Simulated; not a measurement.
KNbO$_{3}$ (space group R3m)

```
CELL_PARAMETERS angstrom
      2.84008     1.63972     2.32818
     -2.84008     1.63972     2.32818
      0.00000    -3.27944     2.32818
ATOMIC_POSITIONS crystal
  K  0.98615 0.98615 0.98615
  Nb 0.49847 0.49847 0.49847
  O  0.96741 0.47072 0.47072
  O  0.47072 0.96741 0.47072
  O  0.47072 0.47072 0.96741
```

E(V) scan at fixed shape, V₀ the volume above. The atoms relax within the cell's symmetry.

Calculation: r2SCAN (plane waves to 500 eV, PAW, scalar-relativistic). k mesh 8×8×8 (Γ-centred), Fermi-Dirac smearing 0.05 eV. Energies are smeared free energies. With the shape held, the modulus is that of even scaling; a crystal free to change shape is softer. KNbO3 is run without spin polarisation. KNbO3 was relaxed with its symmetry unable to fall. This structure of KNbO3 comes from the Materials Project and wasn't matched to a measured cell, so whether it has been observed is unchecked; the measured ambient cells at hand have space group No. 38 or 99. The zero of ΔE is the relaxed starting cell.

```tsv
V (Å³/atom)	ΔE (meV/atom)
10.929	221.2
11.276	141.4
11.623	82.9
11.970	42.5
12.317	17.3
12.664	4.0
13.011	0.0
13.358	3.3
13.704	12.2
14.051	25.4
14.398	41.9
14.745	60.9
15.092	81.7
```

Task: What is the fitted pressure derivative B₀′?

Result: 8.1.

Task: What bulk modulus at fixed cell shape B₀ follows from a third-order Birch-Murnaghan fit?

Result: 126 GPa. Check by three points about V = 13.011 Å³/atom, step 0.347: d²E/dV² ≈ (4.0 − 2·0.0 + 3.3) meV / 0.347² = 0.0606 eV/Å⁶, and V·d²E/dV² × 160.2 = 126 GPa.

(A scan under strain: stresses follow from slopes of the energy per volume, elastic moduli from its curvatures.)
